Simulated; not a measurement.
# Ga3Ni2: computed property card

Ga3Ni2:
```cif
data_Ga3Ni2
_chemical_formula_sum 'Ga3 Ni2'
_space_group_name_H-M_alt 'P-3m1'
_space_group_IT_number 164
_space_group_name_Hall '-P 3 2"'
_cell_length_a 4.07700
_cell_length_b 4.07700
_cell_length_c 4.91699
_cell_angle_alpha 90.000
_cell_angle_beta 90.000
_cell_angle_gamma 120.000
loop_
_atom_site_label
_atom_site_type_symbol
_atom_site_symmetry_multiplicity
_atom_site_Wyckoff_symbol
_atom_site_fract_x
_atom_site_fract_y
_atom_site_fract_z
_atom_site_occupancy
Ga1 Ga 2 d 0.66667 0.33333 0.36027 1
Ga2 Ga 1 a 0.00000 0.00000 0.00000 1
Ni1 Ni 2 d 0.33333 0.66667 0.14125 1
```

Space group P-3m1 (No. 164), La2O3 or Ni2Al3 type; conventional cell a = 4.077 Å, b = 4.077 Å, c = 4.917 Å, α = 90.00°, β = 90.00°, γ = 120.00°.

Method: PBE (plane waves, PAW). Geometry: relaxed at this level of theory. Other levels are named where they apply.

Cell and energy:

```json
{
 "volume_per_atom": "14.16 Å³",
 "density": "7.66 g/cm³",
 "Formation energy from the elements (no fitted shifts)": "-0.41 eV/atom"
}
```

Electronic structure:

```json
{
  "electronic_character": "metallic (no gap)",
  "Density of states at the Fermi level": "0.29 states/eV per atom (mean over ±0.08 eV)",
  "Gap with spin–orbit coupling": "none (metallic)"
}
```

Mechanics:

```json
{
 "Bulk modulus (Birch–Murnaghan fit)": "1220 kbar",
 "Pressure derivative B′": "5.1"
}
```

Phonons:

```json
{
 "highest_zone_centre_frequency": "256 cm^-1",
 "zone_centre_stability": "no imaginary mode at Γ"
}
```

Charges:

```json
{
  "bader_charges": "Ga +0.27 to +0.32, Ni -0.43 e"
}
```

The workflow started from a Materials Project entry (that database holds measured and hypothetical structures alike); the Crystallography Open Database files this formula in space group No. 164, but the cells were not matched. Whether it is the stable phase at ambient conditions was not checked. Symmetry was held in the PBE relaxation. The run is not spin-polarised. As this level gives no gap, phonon frequencies hold no LO–TO term and depend on the k-mesh and smearing (Fermi–Dirac, 0.1 eV here). Axis ratios of metals converge slowly with the k-mesh, so a and c are less sure than the volume. The references are the lowest solids computed at this level, not always the standard phases. Spin–orbit coupling is left out wherever it is not named.

Potentials: the later of the program's two PAW sets.
